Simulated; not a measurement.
P₃N₅:
```
CELL_PARAMETERS angstrom
      4.10087     2.95273     0.00000
     -4.10087     2.95273     0.00000
     -4.00454     0.00000     8.34971
ATOMIC_POSITIONS crystal
  P  0.51740 0.51740 0.75000
  P  0.48260 0.48260 0.25000
  P  0.33783 0.07025 0.05510
  P  0.66217 0.92975 0.94490
  P  0.07025 0.33783 0.44490
  P  0.92975 0.66217 0.55510
  N  0.49963 0.78983 0.10001
  N  0.50037 0.21017 0.89999
  N  0.78983 0.49963 0.39999
  N  0.21017 0.50037 0.60001
  N  0.76988 0.50685 0.69127
  N  0.23012 0.49315 0.30873
  N  0.50685 0.76988 0.80873
  N  0.49315 0.23012 0.19127
  N  0.00000 0.00000 0.00000
  N  0.00000 0.00000 0.50000
```

Relaxed with PBE. Special points in fractions of this cell's reciprocal vectors: Γ (0.000, 0.000, 0.000); C (0.409, 0.409, 0.000); C2 (-0.409, 0.591, 0.000); Y2 (-0.500, 0.500, 0.000); M2 (-0.500, 0.500, 0.500); D (-0.348, 0.652, 0.500); D2 (0.348, 0.348, 0.500); A (0.000, 0.000, 0.500); L2 (0.000, 0.500, 0.500); V2 (0.000, 0.500, 0.000).

**Question.** List the band energies nearest the valence-band maximum at these points for PBE in a plane-wave PAW code.

**Answer.** In eV from the valence-band maximum; about four levels below and three above (degenerate sets whole), none deeper than 8.9 eV; points with the same levels are listed once.

| k | below | above |
|---|---|---|
| Γ | -1.16 -0.82 -0.37 0.00 | 4.25 4.43 5.08 |
| C | -1.18 -1.07 -0.96 -0.51 | 4.11 4.36 4.82 |
| Y2 | -1.04 -1.03 -0.80 -0.74 | 3.98 4.37 4.61 |
| M2 | -1.00 -1.00 -0.74 -0.74 | 4.23 4.23 4.85 4.85 |
| D | -1.04 -1.04 -0.79 -0.79 | 4.16 4.16 4.89 4.89 |
| A | -0.87 -0.87 -0.30 -0.30 | 4.26 4.26 5.12 5.12 |
| L2 | -1.41 -0.95 -0.79 -0.43 | 3.61 4.69 5.21 |
| V2 | -1.35 -1.09 -0.71 -0.25 | 3.56 4.42 5.16 |

Space group C2/c. The workflow started from a Materials Project entry (that database holds measured and hypothetical structures alike); the Crystallography Open Database copy checked does not list it. Its standing as an ambient phase is unchecked. The cell was relaxed with PBE under the symmetry of its start; its stability against distortions is not shown here.

Potentials: the later of the program's two PAW sets.
